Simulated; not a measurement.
LaGa2:
Space group P6/mmm (No. 191); a = b = 4.332 Å, c = 4.460 Å, α = β = 90.00°, γ = 120.00°

| atom | site | symmetry | x | y | z |
|---|---|---|---|---|---|
| La | 1a | 6/mmm | 0.0000 | 0.0000 | 0.0000 |
| Ga | 2d | -6m2 | 0.3333 | 0.6667 | 0.5000 |

Relaxed at zero pressure with plane-wave PAW PBE.

Question: The volume is lowered by 6 % and shape and atoms relax at that volume. What pressure results, and how do the axes share the change?

Answer: 4.6 GPa; a -1.6 %, b -1.6 %, c -3.0 %; the energy rises by 20 meV/atom.

Question: Give the new structure.

Answer: 
Space group P6/mmm (No. 191); a = 4.2647 Å, b = 4.2647 Å, c = 4.3263 Å, α = 90.00°, β = 90.00°, γ = 120.00°

```tsv
atom	site	symmetry	x	y	z
La	1a	6/mmm	0.0000	0.0000	0.0000
Ga	2d	-6m2	0.3333	0.6667	0.5000
```

The phase is kept; no other phase was compared at this pressure.

The workflow started from an entry of the Crystallography Open Database (COD, 293 K). Whether it is the stable phase at ambient conditions was not checked. Symmetry was held in the PBE relaxation; whether a distortion lowers the energy is not shown. Axis ratios of metals converge slowly with the k-mesh, so a and c are less sure than the volume. Scalar-relativistic: spin–orbit coupling is off unless named, which matters more the heavier the elements.

Potentials: the later of the program's two PAW sets.
